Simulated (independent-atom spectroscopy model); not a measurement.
Model calculation of the angle-resolved photoelectron peak ratio of a uniform film on a substrate, with effective attenuation lengths from TPP-2M inelastic mean free paths (nominal band gaps) corrected for elastic scattering by the single-scattering albedo, Dirac-Hartree-Slater cross sections, magic-angle geometry in the dipole approximation. Angles are from the surface normal. Film ZnO (4.97 g/cm³) on MgO (3.58 g/cm³), photon energy 1486.7 eV, peaks Zn 2p3/2 (film) and Mg 1s (substrate).

Attenuation lengths: 0.927 nm for the film peak in the film, 0.508 nm for the substrate peak in the film and 0.545 nm in the substrate.

Question: The model is R = R∞·[1 − exp(−d/(L_f cos θ))]/exp(−d/(L_s cos θ)), with L_f and L_s the lengths of the film and substrate peaks in the film, and R∞ = 1.933 the ratio of the two bulk signals. How thick is the film?

```tsv
emission angle (°)	film/substrate ratio
0	2.55
10	2.62
20	2.86
30	3.34
40	4.28
45	5.07
50	6.27
55	8.21
```

Answer: d = 0.55 nm. At normal emission 1 − exp(−d/L_f) = 0.448 and exp(−d/L_s) = 0.339, which gives R ≈ 2.55.
